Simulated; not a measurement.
Starting cell, hypothetical Rh (diamond):

```
CELL_PARAMETERS angstrom
      0.00000     5.43306     5.43306
      2.71653     0.00000     2.71653
      2.71653     2.71653     0.00000
ATOMIC_POSITIONS crystal
  Rh 0.37500 0.75000 0.75000
  Rh 0.87500 0.75000 0.75000
  Rh 0.25000 0.50000 0.50000
  Rh 0.75000 0.50000 0.50000
```

The atoms are displaced by Q × the pattern below (from a DFPT mode at L = (0.5, 0.0, 0.0), largest move 1; Q in Å), at fixed cell. (q is in reciprocal vectors of the primitive cell; the cell shown is doubled to hold the pattern.)

| atom | x | y | z |
|---|---|---|---|
| Rh1 | -0.577 | 0.577 | 0.577 |
| Rh2 | 0.577 | -0.577 | -0.577 |
| Rh3 | 0.577 | -0.577 | -0.577 |
| Rh4 | -0.577 | 0.577 | 0.577 |

Method: PBEsol (plane waves to 420 eV, PAW, scalar-relativistic). k mesh 15×15×15 (Γ-centred), Fermi-Dirac smearing 0.05 eV. E stands for the smeared free energy. With partly filled bands, energies and forces of such displacements shift with the k mesh and the smearing. Rh is run without spin polarisation. Rh was placed on the diamond prototype; in this space group it isn't among the measured cells at hand, so it is a hypothetical phase, unless it forms under other conditions; the measured ambient cells at hand have space group No. 225. Rh was relaxed with its symmetry unable to fall. The zero of ΔE is the undisplaced structure. The last digit holds for this mesh only.

| Q (Å) | ΔE (meV/cell) |
|---|---|
| -0.1000 | 244.8 |
| -0.0833 | 173.1 |
| -0.0667 | 112.3 |
| -0.0500 | 63.9 |
| -0.0333 | withheld |
| -0.0167 | 7.2 |
| 0.0000 | 0.0 |
| 0.0167 | 7.2 |
| 0.0333 | withheld |
| 0.0500 | 63.9 |
| 0.0667 | 112.3 |
| 0.0833 | 173.1 |
| 0.1000 | 244.8 |

**Question.** Fit an even polynomial form (powers 2, 4) to the given rows and predict ΔE at Q = -0.0333.

**Answer.** Least squares on the 11 given rows: ΔE = (25910)·Q² + (-142600)·Q⁴, in meV/cell with Q in Å; root-mean-square residual 0.10 meV/cell. At -0.0333 the fit gives 28.6 meV/cell; the calculation gives 28.6 meV/cell, the same to the digits shown. The quadratic term alone would give 28.7 meV/cell.

(For displaced atoms, the force is minus the slope of the energy, and its curvature is a force constant, which sets phonon frequencies.)
